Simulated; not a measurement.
A short materials screen. Bulk modulus and its pressure derivative give the pressure that a small compression needs; a soft, simple solid makes a sensitive pressure gauge, a stiff one a good anvil or seat.

MgO serves as the reference. Hydrostatic compression by 2 % of the volume (V₀/V = 1.0204), no change of phase.

Methods, by column: B₀, B₀′: PBEsol, Birch–Murnaghan fit of energy against volume; volume per atom: PBEsol, relaxed cell.

Runs started from generated or typed cells of the structure named: MgO. No claim is made that these are known or stable phases: RhSi (Pnma, oP8). Spin–orbit coupling is left out unless named.

Definitions used: linear estimate = B₀ × compression; P = (B₀/B₀′)[(V₀/V)^B₀′ − 1]; modulus under load = B₀ + B₀′P; relative pressure = P/P_ref.

| crystal | B₀ (GPa) | B₀′ | V (Å³/atom) | linear estimate (GPa) | Murnaghan pressure (GPa) | modulus there (GPa) | pressure (relative) |
|---|---|---|---|---|---|---|---|
| MgO (rock salt), reference | 157 | 4.1 | 9.36 | 3.1 | 3.306 | 171 | 1.00 |
| RhSi (Pnma, oP8) | 206 | 4.4 | 13.49 | 4.1 | 6.309 | 234 | 1.91 |
| CdGa2Se4 (I-4) | 36.8 | 4.9 | 25.25 | 0.74 | 0.7812 | 40.6 | 0.24 |
| ZnGa2S4 (I-4) | 48.3 | 4.3 | 20.41 | 0.97 | 1.019 | 52.7 | 0.31 |

Problem. In one row the value of «Murnaghan pressure (GPa)» was worked out wrongly and carried along the row. Which row, and what follows once it is corrected?

Solution. The row of RhSi (Pnma, oP8) shows 6.309. From its own inputs, P = (206/4.4) × (1.0204^4.4 − 1) = 4.351 GPa. Carried on: modulus there: 206 + 4.4 × 4.351 = 225 GPa; relative pressure: 4.351/3.306 = 1.32. The other rows agree with the rules.

With the correction: In order of relative pressure, highest first: RhSi (Pnma, oP8) (1.32 ± 0.066), MgO (1.00 ± 0.050), ZnGa2S4 (0.31 ± 0.015), CdGa2Se4 (0.24 ± 0.012). The ± follows from allowances picked for this note (B₀ 5 %, B₀′ 0.4), carried to first order and added in quadrature, each row's own inputs moving alone; ≈ joins neighbours closer than their two ± added in quadrature.

B₀′ is the least certain number of such a fit, often by half a unit. Where several phases of a formula are at hand, those over 0.1 eV/atom above the lowest were not drawn (by r²SCAN where it compared them, else by the largest value; a layered or molecular lowest phase counts only with a dispersion term); other phases could lie lower still. Rows were sampled with a lean to familiar crystals, related or not, whatever their agreement with measurement; tables with many equal figures were not kept. Limits of the draw: no layered crystals, B₀′ of 2 to 8; no unfamiliar magnets, and cubic perovskites only if shown or known to be stable. As a rule kept out of such tables: 4f compounds, open-shell compounds run without a Hubbard term, cells found unstable in the tests at hand, cells close to a higher symmetry, and runs set to a pressure or over 12 % in volume from the crystal's fullest run.
